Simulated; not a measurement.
A run. Input:

Input:
```yaml
crystal:
  lattice:
    - [0.0, 4.6579674524, 4.6579674524]
    - [4.6579674524, 0.0, 4.6579674524]
    - [4.6579674524, 4.6579674524, 0.0]
  atoms:
    - { symbol: Cd, position: [0.25, 0.25, 0.25] }
    - { symbol: Cd, position: [0.0, 0.0, 0.0] }
    - { symbol: In, position: [0.125, 0.625, 0.625] }
    - { symbol: In, position: [0.625, 0.625, 0.125] }
    - { symbol: In, position: [0.625, 0.125, 0.625] }
    - { symbol: In, position: [0.625, 0.625, 0.625] }
    - { symbol: O, position: [0.861971092, 0.861971092, 0.861971092] }
    - { symbol: O, position: [0.8359132761, 0.388028908, 0.388028908] }
    - { symbol: O, position: [0.861971092, 0.861971092, 0.4140867239] }
    - { symbol: O, position: [0.388028908, 0.8359132761, 0.388028908] }
    - { symbol: O, position: [0.4140867239, 0.861971092, 0.861971092] }
    - { symbol: O, position: [0.388028908, 0.388028908, 0.388028908] }
    - { symbol: O, position: [0.861971092, 0.4140867239, 0.861971092] }
    - { symbol: O, position: [0.388028908, 0.388028908, 0.8359132761] }
kpoints:
  mp_grid: { grid: [5, 5, 5] }
basis: { xc_grid: 2 }
hamiltonian:
  xc: pbe
  pseudopotentials: { kind: paw }
scf:
  occupations: { method: gaussian, width: 0.01 }
relax:
  f_tol: 0.01
  max_steps: 60
  cell: { stress_tol: 0.015 }
output: { eigenvalues: true }
```

Output (shortened):

```
Pseudopotential: Cd, paw, valence charge 20
Pseudopotential: In, paw, valence charge 13
Pseudopotential: O, paw, valence charge 6
Functional definition: PBE
Crystal: 14 atoms, lattice volume = 202.125 Å³
Basis set: ecut = 420 eV, 3839 PW (Γ), exchange–correlation on 90×90×90 points (8 copies of the dense FFT grid, shifted against one another)
Bands: 84, of which v1, the nominal top of the filled ones, is band 70 counted from 1 (69 counted from 0)
Symmetry: 48 space group operations
Space group: Fd-3m (ITA 227), of the structure as read, at distance tolerance 5.9e-5 Å
k-points: 10 of 125
SCF iter   1: F=—  HF=-43440.098592 eV  |F-HF|=—  |Δ(HF+E_count)|=         —  Δρ=1.28e-3  dr2=3.10e-3  ethr=1.77e-3  ⟨swp⟩=6.3  Hψ=3046  notcnv=0  defer=6
preconditioner: auto → Resta (q_TF=auto, 2.566 Å⁻¹)
SCF iter   2: F=—  HF=-43440.100182 eV  |F-HF|=—  |Δ(HF+E_count)|=   1.59e-3  Δρ=4.35e-4  dr2=3.05e-4  ethr=2.21e-6  ⟨swp⟩=2.0  Hψ=1628  notcnv=0  defer=63
SCF iter   3: F=—  HF=-43440.100602 eV  |F-HF|=—  |Δ(HF+E_count)|=   4.20e-4  Δρ=2.27e-4  dr2=1.14e-4  ethr=2.18e-7  ⟨swp⟩=2.0  Hψ=881  notcnv=0  defer=63
SCF iter   4: F=—  HF=-43440.100769 eV  |F-HF|=—  |Δ(HF+E_count)|=   1.67e-4  Δρ=3.33e-5  dr2=1.95e-6  ethr=8.16e-8  ⟨swp⟩=2.0  Hψ=1209  notcnv=0  defer=63
SCF iter   5: F=—  HF=-43440.101003 eV  |F-HF|=—  |Δ(HF+E_count)|=   2.34e-4  Δρ=1.47e-5  dr2=4.03e-7  ethr=1.40e-9  ⟨swp⟩=2.0  Hψ=1422  notcnv=0  defer=63
SCF iter   6: F=-43440.101004 eV  HF=-43440.101004 eV  |F-HF|=2.33e-8  |Δ(HF+E_count)|=   3.18e-7  Δρ=4.06e-6  dr2=3.39e-8  ethr=7.14e-11  ⟨swp⟩=9.0  Hψ=3309  notcnv=0
SCF 1 converged in 6 iterations: F = -43440.101004 eV  dr2 = 3.39e-8
relax step   1: F+E_penalty+E_count = -43440.10100358 eV  Δ(F+E_penalty+E_count) = +0.000e0 eV  max|allowed force component| = 1.071e-4 eV/Å  Δτ_max = 0.0000 Å  P = +0.008 GPa  Ω = 202.125 Å³  (6 SCF iters, dr2 threshold 1.00e-7 eV, accepted)
Crystal: 14 atoms, lattice volume = 202.125 Å³
iter 1 solved again at ethr=5.14e-8 eV; its pass at ethr=3.10e-3 eV (dr2=7.20e-5 eV) is discarded
SCF iter   1: F=—  HF=-43440.100744 eV  |F-HF|=—  |Δ(HF+E_count)|=         —  Δρ=4.48e-6  dr2=4.14e-8  ethr=5.14e-8  ⟨swp⟩=3.7  Hψ=5497  notcnv=0
preconditioner: auto → Resta (q_TF=auto, 2.566 Å⁻¹)
SCF iter   2: F=—  HF=-43440.101004 eV  |F-HF|=—  |Δ(HF+E_count)|=   2.60e-4  Δρ=2.62e-6  dr2=1.47e-8  ethr=2.96e-11  ⟨swp⟩=2.7  Hψ=1597  notcnv=0
SCF iter   3: F=—  HF=-43440.101004 eV  |F-HF|=—  |Δ(HF+E_count)|=   1.20e-8  Δρ=1.49e-6  dr2=5.99e-9  ethr=1.05e-11  ⟨swp⟩=2.0  Hψ=1122  notcnv=0
SCF iter   4: F=—  HF=-43440.101004 eV  |F-HF|=—  |Δ(HF+E_count)|=   8.96e-9  Δρ=5.92e-7  dr2=8.49e-10  ethr=4.28e-12  ⟨swp⟩=2.0  Hψ=1162  notcnv=0
SCF iter   5: F=—  HF=-43440.101004 eV  |F-HF|=—  |Δ(HF+E_count)|=  8.44e-10  Δρ=3.26e-7  dr2=1.22e-10  ethr=1.00e-12  ⟨swp⟩=2.0  Hψ=1153  notcnv=0
SCF iter   6: F=-43440.101004 eV  HF=-43440.101004 eV  |F-HF|=2.18e-11  |Δ(HF+E_count)|=  1.09e-10  Δρ=7.28e-8  dr2=7.89e-12  ethr=1.00e-12  ⟨swp⟩=4.4  Hψ=3474  notcnv=0
SCF 2 converged in 6 iterations: F = -43440.101004 eV  dr2 = 7.89e-12
relax step   2: F+E_penalty+E_count = -43440.10100359 eV  Δ(F+E_penalty+E_count) = -1.297e-8 eV  max|allowed force component| = 1.203e-4 eV/Å  Δτ_max = 0.0000 Å  P = +0.008 GPa  Ω = 202.125 Å³  stress off target by 7.95e-3 GPa  SCF on the basis re-selected at …
basis re-selected at this cell: Δ(F+E_penalty+E_count) = -1.297e-8 eV, ΔP = +0.000 GPa vs the last step
the relaxation is at rest under the 48 symmetry operations that the run kept from its start: a minimum is not shown …
SCF converged after 6 iterations
Free energy (F): -43440.101004 eV
Harris-Foulkes:  -43440.101004 eV  (|F-HF|=2.18e-11)
Internal energy: -43440.101004 eV  (E = F + TS)
E sigma→0 (E₀):  -43440.101004 eV
Fermi energy:    8.438185 eV
--- Per-component energies (eV) ---
  E_band       = -955.008591
  E_kinetic    = 3383.494952
  E_local      = -13610.618295  (includes V_loc(G=0)·N_el)
  E_nonlocal   = 1940.046099
  E_hartree    = 5766.511654
  E_xc         = -1795.533184
  E_vxc        = -1582.864833  (∫ρ·V_xc dr)
  E_paw        = -26076.213322  (= ΣΔE_a)
  E_vpaw       = -2618.109346  (= ΣTr[D̂ρ^β])
  E_aug_tail   = 0.019337  (compensation charges beyond the density's cutoff)
  E_ewald      = -13047.808245
  E_smearing   =  0.000000  (= −TS)
  E_closure    = 0.000000  (closes the sum)
  Σ components = -43440.101004   (vs F -43440.101004, Δ=0.00e0)
  [band-id]    e_kinetic+e_local+e_nonlocal+2·e_hartree+e_vxc+e_vpaw+e_augmentation_tail = -955.008777   (vs E_band -955.008591, Δ=-1.86e-4)
--- Forces (eV/Å), atoms counted from 1 ---
  atom   1  Cd     0.00000000     0.00000000     0.00000000
  atom   2  Cd     0.00000000     0.00000000     0.00000000
  atom   3  In     0.00000000     0.00000000     0.00000000
  atom   4  In     0.00000000     0.00000000     0.00000000
  atom   5  In     0.00000000     0.00000000     0.00000000
  atom   6  In     0.00000000     0.00000000     0.00000000
  atom   7  O     -0.00012035    -0.00012035    -0.00012035
  atom   8  O      0.00012035    -0.00012035    -0.00012035
  atom   9  O      0.00012035     0.00012035    -0.00012035
  atom  10  O     -0.00012035     0.00012035    -0.00012035
  atom  11  O     -0.00012035     0.00012035     0.00012035
  atom  12  O      0.00012035     0.00012035     0.00012035
  atom  13  O      0.00012035    -0.00012035     0.00012035
  atom  14  O     -0.00012035    -0.00012035     0.00012035
  max |Σ_I F_I| component: 1.36e-17 eV/Å
--- Stress (GPa, compression-positive) ---
        0.007951       0.000000       0.000000
        0.000000       0.007951       0.000000
        0.000000       0.000000       0.007951
  P = ⅓ Tr σ = 0.0080 GPa (0.080 kbar)
--- Band table (eV; the first three rows and the last of 10) ---
  k-point 0: bands = ["-91.7729", "-91.7729", "-52.8649", "-52.8649", "-52.8649", "-52.8647", "-52.8647", "-52.8647", "-9.1546", "-8.6089", "-8.6089", "-8.6089", "-8.3401", "-8.1166", "-8.1166", "-8.1166", "-4.3040", "-4.2871", "-4.2871", "-4.0822", …
  k-point 1: bands = ["-91.7729", "-91.7729", "-52.8649", "-52.8649", "-52.8649", "-52.8647", "-52.8647", "-52.8647", "-9.0958", "-8.6100", "-8.5748", "-8.5748", "-8.3859", "-8.1625", "-8.1625", "-8.1452", "-4.2717", "-4.2520", "-4.2520", "-4.0752", …
  k-point 2: bands = ["-91.7729", "-91.7729", "-52.8649", "-52.8649", "-52.8649", "-52.8648", "-52.8647", "-52.8647", "-8.9674", "-8.6030", "-8.5185", "-8.4954", "-8.4954", "-8.2605", "-8.2605", "-8.1748", "-4.2062", "-4.2062", "-4.2059", "-4.0605", …
  k-point 9: bands = ["-91.7729", "-91.7729", "-52.8650", "-52.8650", "-52.8649", "-52.8648", "-52.8647", "-52.8647", "-8.8461", "-8.6679", "-8.5006", "-8.4696", "-8.4123", "-8.3358", "-8.2990", "-8.2815", "-4.1503", "-4.1340", "-4.1217", "-4.0877", …
--- Relaxed structure (1 steps of the walk, 1 accepted, 1 SCFs on fresh bases) ---
  F+E_penalty+E_count = -43440.10100359 eV   max|allowed force component| = 1.203e-4 eV/Å   (the final SCF, on the basis selected at the relaxed cell)
  cell:  # Å, volume = 202.1247 Å³
    - [0.0, 4.6579674524, 4.6579674524]
    - [4.6579674524, 0.0, 4.6579674524]
    - [4.6579674524, 4.6579674524, 0.0]
  atoms:
    - { symbol: Cd, position: [0.24999999999999997, 0.24999999999999997, 0.24999999999999997] }
    - { symbol: Cd, position: [0.0, 0.0, 0.0] }
    - { symbol: In, position: [0.125, 0.625, 0.625] }
    - { symbol: In, position: [0.625, 0.625, 0.125] }
    - { symbol: In, position: [0.625, 0.125, 0.625] }
    - { symbol: In, position: [0.625, 0.625, 0.625] }
    - { symbol: O, position: [0.8619710920249999, 0.8619710920249999, 0.8619710920249999] }
    - { symbol: O, position: [0.835913276075, 0.388028907975, 0.388028907975] }
    - { symbol: O, position: [0.8619710920249999, 0.8619710920249999, 0.4140867239249999] }
    - { symbol: O, position: [0.388028907975, 0.835913276075, 0.388028907975] }
    - { symbol: O, position: [0.4140867239249999, 0.8619710920249999, 0.8619710920249999] }
    - { symbol: O, position: [0.388028907975, 0.388028907975, 0.388028907975] }
    - { symbol: O, position: [0.8619710920249999, 0.4140867239249999, 0.8619710920249999] }
    - { symbol: O, position: [0.388028907975, 0.388028907975, 0.835913276075] }
```

Cost: very roughly 23 core-seconds on shared cores.

The PBE relaxation kept the symmetry of its start. Scalar-relativistic: spin–orbit coupling is off unless named, which matters more the heavier the elements.

Potentials: the later of the program's two PAW sets.

The program is a plane-wave DFT code.
